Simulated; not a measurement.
A starting guess for TiSi:

```yaml
crystal:
  lattice:
    - [0.00000, 2.74615, 2.74615]
    - [2.74615, 0.00000, 2.74615]
    - [2.74615, 2.74615, 0.00000]
  atoms:
    - { symbol: Si, position: [0.00000, 0.00000, 0.00000] }
    - { symbol: Ti, position: [0.50000, 0.50000, 0.50000] }
```

Question: What pressure does r²SCAN in a plane-wave PAW code find here?

Answer: -17.3 GPa.

Question: Cell and atoms are relaxed under the start's symmetry. What changes?

Answer: The volume shrinks by 20.5 % and the energy changes by -276 meV/atom; space group Fm-3m. Structure at the end of this first relaxation, on a coarse k-mesh:
```yaml
crystal:
  lattice:
    - [0.00000, 2.54381, 2.54381]
    - [2.54381, 0.00000, 2.54381]
    - [2.54381, 2.54381, 0.00000]
  atoms:
    - { symbol: Si, position: [0.00000, 0.00000, 0.00000] }
    - { symbol: Ti, position: [0.50000, 0.50000, 0.50000] }
```

The cell is a constructed one: a structure type filled with these elements; neither database checked (COD, Materials Project) lists it. COD files the formula under space group No. 25, so this cell is another polymorph or a model. Whether it is the stable phase at ambient conditions was not checked. The r²SCAN relaxation kept the symmetry of its start; whether a distortion lowers the energy is not shown. No spin polarisation was allowed.

Potentials: the later of the program's two PAW sets.
